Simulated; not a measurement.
WGe2P4:
```yaml
crystal:
  lattice:
    - [3.54893, 0.00000, 0.00000]
    - [-1.77446, 3.07346, 0.00000]
    - [0.00000, 0.00000, 46.00000]
  atoms:
    - { symbol: P, position: [0.33333, 0.66667, 0.39532] }
    - { symbol: Ge, position: [0.66667, 0.33333, 0.41909] }
    - { symbol: P, position: [0.66667, 0.33333, 0.46982] }
    - { symbol: W, position: [0.00000, 0.00000, 0.50000] }
    - { symbol: P, position: [0.66667, 0.33333, 0.53018] }
    - { symbol: Ge, position: [0.66667, 0.33333, 0.58091] }
    - { symbol: P, position: [0.33333, 0.66667, 0.60468] }
```
Free-standing layer in the xy plane with vacuum along z and no interaction between images.

Relaxed with PBE. Special points in fractions of this cell's reciprocal vectors: Γ (0.000, 0.000, 0.000); M (0.500, 0.000, 0.000); K (0.333, 0.333, 0.000).

**Question.** List the band energies nearest the valence-band maximum at these points for PBE with spin–orbit coupling (plane waves, PAW).

**Answer.** In eV from the valence-band maximum; about four levels below and three above (degenerate sets whole), none deeper than 8.9 eV; points with the same levels are listed once.

```tsv
k	below	above
Γ	-0.75 -0.75 -0.23 -0.23	2.33 2.33 2.34 2.34
M	-1.35 -1.35 -1.13 -1.13	1.00 1.00 1.25 1.25
K	-1.96 -1.92 -0.46 0.00	0.22 0.24 0.89
```

Space group P-6m2 (MA2Z4 (prismatic core, outer Z over the empty site)-type). The layer was typed in or built on a layer type; whether it exists free-standing was not checked. The cell was relaxed with PBE under the symmetry of its start; whether a distortion lowers the energy is not shown. No spin polarisation was allowed.

Potentials: the later of the program's two PAW sets.
